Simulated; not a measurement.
YF$_{3}$:
```
YF3
1.0
    6.37740     0.00000     0.00000
    0.00000     6.86396     0.00000
    0.00000     0.00000     4.37628
Y F
4 12
Direct
  0.63110   0.75000   0.93801
  0.36890   0.25000   0.06199
  0.86890   0.25000   0.43801
  0.13110   0.75000   0.56199
  0.16528   0.43682   0.37963
  0.83472   0.56318   0.62037
  0.33472   0.56318   0.87963
  0.66528   0.43682   0.12037
  0.66528   0.06318   0.12037
  0.33472   0.93682   0.87963
  0.83472   0.93682   0.62037
  0.16528   0.06318   0.37963
  0.52259   0.25000   0.58816
  0.47741   0.75000   0.41184
  0.97741   0.75000   0.08816
  0.02259   0.25000   0.91184
```

Relaxed with r²SCAN.

Map the electron localisation function on the plane through (0.631, 0.750, 0.938) spanned by u = [1, 0, 0] and v = [0, 0, 1] in lattice vectors, from the unnamed program at the r²SCAN level (PAW).

x is the fraction of u, y of v (the angle between them is 90°; rows are the nearest grid lines); atoms in the plane: Y at (0.00, 0.00), Y at (0.50, 0.62), F at (0.85, 0.47), F at (0.35, 0.15).
```
y \ x   0.000  0.0938  0.188  0.281  0.375  0.469  0.531  0.625  0.719  0.812  0.906   1.00
------  -----  ------  -----  -----  -----  -----  -----  -----  -----  -----  -----  -----
1.00    0.303   0.872  0.069  0.719  0.796  0.395  0.030  0.024  0.033  0.074  0.872  0.303
0.909   0.786   0.858  0.044  0.148  0.192  0.048  0.051  0.027  0.037  0.043  0.861  0.786
0.864   0.874   0.776  0.030  0.037  0.043  0.304  0.351  0.033  0.035  0.030  0.795  0.874
0.773   0.549   0.109  0.032  0.026  0.413  0.873  0.872  0.359  0.024  0.034  0.097  0.549
0.682   0.031   0.021  0.036  0.030  0.790  0.699  0.703  0.786  0.052  0.519  0.365  0.031
0.636   0.085   0.020  0.033  0.029  0.823  0.516  0.519  0.818  0.128  0.749  0.733  0.085
0.545   0.413   0.015  0.024  0.022  0.771  0.788  0.786  0.721  0.503  0.742  0.801  0.413
0.455   0.535   0.013  0.014  0.024  0.191  0.844  0.856  0.248  0.686  0.609  0.756  0.535
0.364   0.275   0.009  0.049  0.414  0.310  0.089  0.170  0.027  0.596  0.795  0.806  0.275
0.318   0.073   0.011  0.155  0.681  0.728  0.134  0.032  0.014  0.439  0.768  0.701  0.073
0.227   0.489   0.210  0.299  0.797  0.752  0.687  0.158  0.008  0.043  0.195  0.090  0.489
0.136   0.873   0.807  0.194  0.770  0.576  0.735  0.180  0.013  0.018  0.030  0.778  0.873
0.0909  0.787   0.866  0.127  0.793  0.706  0.708  0.118  0.017  0.023  0.049  0.865  0.787
0.000   0.303   0.872  0.069  0.719  0.796  0.395  0.030  0.024  0.033  0.074  0.872  0.303
```

The density is the valence pseudo-density with augmentation charge, so density and ELF within about 1 Å of a nucleus are not all-electron values.

Space group Pnma. The first step of the workflow began from a Materials Project structure, measured or hypothetical; the Crystallography Open Database files this formula in space group No. 62, but the cells were not matched. Whether it is the stable phase at ambient conditions was not checked. The r²SCAN relaxation kept the symmetry of its start; whether a distortion lowers the energy is not shown. The run is not spin-polarised.

Potentials: the earlier of the program's two PAW sets. The files were generated under PBE; for other functionals the program regenerates the frozen cores, and for LDA and PBEsol the local potential too.
